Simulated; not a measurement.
AlN (wurtzite, P6_3mc) under volume change, DFT-HSE06 with PAW potentials, shape and atoms relaxed at each volume.

| V (Å³/atom) | E − E(relaxed) (meV/atom) | P (GPa) | gap on the k-mesh (eV) |
|---|---|---|---|
| 9.436 | 64.5 | 23.85 | 6.48 |
| 9.747 | [?] | [?] | [?] |
| 10.058 | 6.5 | 6.83 | 5.90 |
| 10.369 | 0.0 | -0.01 | 5.62 |
| 10.680 | 5.9 | -5.95 | 5.35 |
| 10.991 | 22.6 | -11.09 | 5.09 |
| 11.302 | [?] | [?] | [?] |

Complete the blanks.


- 11.302, E − E(relaxed) (meV/atom): 48.5
- 11.302, P (GPa): -15.54
- 11.302, gap on the k-mesh (eV): 4.84
- 9.747, E − E(relaxed) (meV/atom): 27.2
- 9.747, P (GPa): 14.74
- 9.747, gap on the k-mesh (eV): 6.19

What does a third-order Birch–Murnaghan fit give for V₀, B₀ and B′?

V₀ = 10.37 Å³/atom, B₀ = 212 GPa, B′ = 3.8.

How does the gap respond to pressure near equilibrium?

dE_g/d ln V ≈ -9.2 eV, so dE_g/dP = −(dE_g/d ln V)/B₀ ≈ 43 meV/GPa (for the gap sampled on this mesh).

The HSE06 relaxation kept the symmetry of its start.

Potentials: the earlier of the program's two PAW sets. The files were generated under PBE; for other functionals the program regenerates the frozen cores, and for LDA and PBEsol the local potential too.
